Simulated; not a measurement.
Relaxed Cu3Au (Cu3Au type):

```xyz
4
Lattice="3.7805 0.0000 0.0000 0.0000 3.7805 0.0000 0.0000 0.0000 3.7805" Properties=species:S:1:pos:R:3 pbc="T T T"
Cu     0.0000     1.8903     1.8903
Cu     1.8903     1.8903     0.0000
Cu     1.8903     0.0000     1.8903
Au     0.0000     0.0000     0.0000
```

Scan: atom 1 (Cu, nearest neighbour Cu at 2.673 Å; its periodic images, 3.8 Å or more away, move with it) is displaced along Cartesian [110], direction (0.707, 0.707, 0.000) in Cartesian axes, by s. The other atoms stay.

Level of theory: PBE (plane waves to 420 eV, PAW, scalar-relativistic). k mesh 10×10×10 (Γ-centred), Fermi-Dirac smearing 0.05 eV. E stands for the smeared free energy. With partly filled bands, energies and forces of such displacements shift with the k mesh and the smearing. Cu3Au is run without spin polarisation. Cu3Au was relaxed with its symmetry unable to fall. Spin-orbit coupling is left out, though Au is heavy. The zero of ΔE is the undisplaced structure. The last digit holds for this mesh only.

| s (Å) | ΔE (meV/cell) |
|---|---|
| -0.270 | 189.2 |
| -0.216 | 119.0 |
| -0.162 | withheld |
| -0.108 | 29.1 |
| -0.054 | 7.2 |
| 0.000 | 0.0 |
| 0.054 | 7.2 |
| 0.108 | 29.1 |
| 0.162 | withheld |
| 0.216 | 119.0 |
| 0.270 | 189.2 |

### Question
Fit an even polynomial form (powers 2, 4) to the given rows and predict ΔE at s = 0.162.

### Answer
Least squares on the 9 given rows: ΔE = (2472)·s² + (1689)·s⁴, in meV/cell with s in Å; root-mean-square residual 0.02 meV/cell. At 0.162 the fit gives 66.0 meV/cell; the calculation gives 66.1 meV/cell, so the interpolation is off by -0.1 (-0.2 %). The quadratic term alone would give 64.9 meV/cell.

(For displaced atoms, the force is minus the slope of the energy, and its curvature is a force constant, which sets phonon frequencies.)
